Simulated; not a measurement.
CdO:
```
CdO
1.0
    0.00000     2.35402     2.35402
    2.35402     0.00000     2.35402
    2.35402     2.35402     0.00000
Cd O
1 1
Direct
  0.00000   0.00000   0.00000
  0.50000   0.50000   0.50000
```

Relaxed with r²SCAN. Special points in fractions of this cell's reciprocal vectors: Γ (0.000, 0.000, 0.000); X (0.500, 0.000, 0.500); U (0.625, 0.250, 0.625); K (0.375, 0.375, 0.750); L (0.500, 0.500, 0.500); W (0.500, 0.250, 0.750).

Q: List the band energies nearest the valence-band maximum at these points for DFT-r²SCAN with PAW potentials.

A: In eV from the valence-band maximum; about four levels below and three above (degenerate sets whole), none deeper than 8.9 eV; … stands for higher levels left out; points with the same levels are listed once.

```
k                          below  above
-  -----------------------------  -----
Γ  -6.57 -6.57 -1.36 -1.36 -1.36      …
X        -5.91 -4.27 -2.31 -2.31      …
U        -6.19 -3.38 -2.84 -1.26      …
L    -6.36 -6.36 -3.81 0.00 0.00      …
W        -6.01 -2.98 -2.98 -1.81      …
```

Space group Fm-3m (rock salt). The r²SCAN relaxation kept the symmetry of its start. Scalar-relativistic: spin–orbit coupling is off unless named, which matters more the heavier the elements.

Potentials: the earlier of the program's two PAW sets.
